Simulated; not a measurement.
Relaxed-ion elastic tensor of Ca (hcp (Mg type), P6_3/mmc) in GPa (Voigt order), the unnamed program at the PBEsol level (PAW); density 1.63 g/cm³, 40.76 Å³ per atom.

```
30.2  15.4   7.4   0.0   0.0   0.0
15.4  30.2   7.4   0.0   0.0   0.0
 7.4   7.4  41.7   0.0   0.0   0.0
 0.0   0.0   0.0   7.2   0.0   0.0
 0.0   0.0   0.0   0.0   7.2   0.0
 0.0   0.0   0.0   0.0   0.0   7.4
```

### Question
Is the crystal mechanically stable?

### Answer
Yes: the smallest eigenvalue of C is 7.2 GPa.

### Question
Work out the Voigt, Reuss and Hill averages.

### Answer
K_V = 18.1, K_R = 18.0, K_H = 18.0; G_V = 9.2, G_R = 8.2, G_H = 8.7 GPa.

### Question
Give Young's modulus, Poisson's ratio, Pugh's ratio and the universal anisotropy index.

### Answer
E = 9KG/(3K + G) = 22.5 GPa; ν = 0.29; K/G = 2.07 (ductile by the Pugh limit of 1.75); A_U = 5G_V/G_R + K_V/K_R − 6 = 0.56.

### Question
Estimate the sound speeds and the Debye temperature.

### Answer
v_l = √((K + 4G/3)/ρ) = 4260 m/s, v_t = √(G/ρ) = 2310 m/s, mean 2580 m/s; Θ = (h/k)(3n/4πV)^(1/3) v_m = 223 K.

### Question
How much does each axis shrink under pressure?

### Answer
Linear compressibilities β_i = Σ_j S_ij (j = 1 to 3): x 19, y 19, z 17 per TPa.

The workflow started from an entry of the Crystallography Open Database (COD, 723 K), which files this formula under 3 space groups. It is not the phase usual at ambient conditions (space group No. 225). The cell was relaxed with PBEsol under the symmetry of its start; its stability against distortions is not shown here. As this level gives no gap, shear constants depend on the k-mesh and smearing (Fermi–Dirac, 0.1 eV here).

Potentials: the earlier of the program's two PAW sets. The files were generated under PBE; for other functionals the program regenerates the frozen cores, and for LDA and PBEsol the local potential too.
